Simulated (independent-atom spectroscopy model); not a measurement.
# Ba₃La₃Ti₄NbO₁₈: electron backscattering and penetration

Material: Ba₃La₃Ti₄NbO₁₈, density 6.03 g/cm³ (from a DFT-relaxed cell). Monte Carlo simulation with 6000 electron tracks, free-atom Dirac elastic cross sections and the Joy-Luo stopping power; no straggling, secondaries or channelling.

Beam tilt 0° from the normal.

| beam (keV) | backscatter coefficient | mean exit energy / beam energy | depth holding 99 % of tracks (nm) | median deposition depth (nm) | radius holding 90 % of exits (nm) |
| --- | --- | --- | --- | --- | --- |
| 3 | 0.31 | 0.70 | 80 | 25 | 38 |
| 20 | 0.34 | 0.70 | 1600 | 470 | 860 |
| 30 | 0.35 | 0.71 | 3000 | 910 | 1700 |

Run: 1.9 s of CPU time on 1 thread of Intel(R) Xeon(R) Processor @ 2.60GHz (shared host), peak memory 0.87 GiB.
